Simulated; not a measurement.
AlCu₂ and its competing phases

Method: DFT PBE, scalar-relativistic, plane waves, PAW. All cells share a 420 eV cutoff and Γ-centred k meshes spaced at most about 0.3 Å⁻¹ (about 0.25 or finer for metals, 2π included). No spin polarisation.

Energies over the elements count from the elements' standard structures at the same level, with no fitted energy shifts.

Temperature and zero-point effects are left out.

The competitors are the elements and 6 reference phases of this chemical system (from databases or known types: Al2Cu, Al3Cu, Al3Cu2, Al4Cu9, AlCu, AlCu3), relaxed at the same level; other known phases may be missing.

The candidate was reached from: a relaxed cell, shaken at random and relaxed again.

```
CELL_PARAMETERS angstrom
2.41004 1.39144 3.94204
-2.41004 1.39144 3.94204
0.00000 -2.78288 3.94204
ATOMIC_POSITIONS crystal
Al 0.63134 0.63134 0.63134
Al 0.36866 0.36866 0.36866
Cu 0.50000 0.94365 0.05635
Cu 0.94365 0.05635 0.50000
Cu 0.00000 0.00000 0.00000
Cu 0.05635 0.50000 0.94365
```

**Question.** Is it stable, and against what?

**Answer.** Not stable. Its formation energy is -0.128 eV/atom. The lowest competing mixture at this composition is this:

```json
{"phase": "AlCu", "space group": "P-1 (No. 2)", "source": "Materials Project", "share of atoms": "0.1333", "ΔE_f (eV/atom)": "-0.220"}
{"phase": "Al4Cu9", "space group": "P-43m (No. 215)", "source": "Materials Project", "share of atoms": "0.8667", "ΔE_f (eV/atom)": "-0.217"}
```

The mixture lies at -0.217 eV/atom, and the candidate lies 89 meV/atom above it. The candidate matches no cell in the subsets of the Crystallography Open Database and the Materials Project at hand. It is metastable at best. Whether it is a true minimum wasn't tested by phonons.
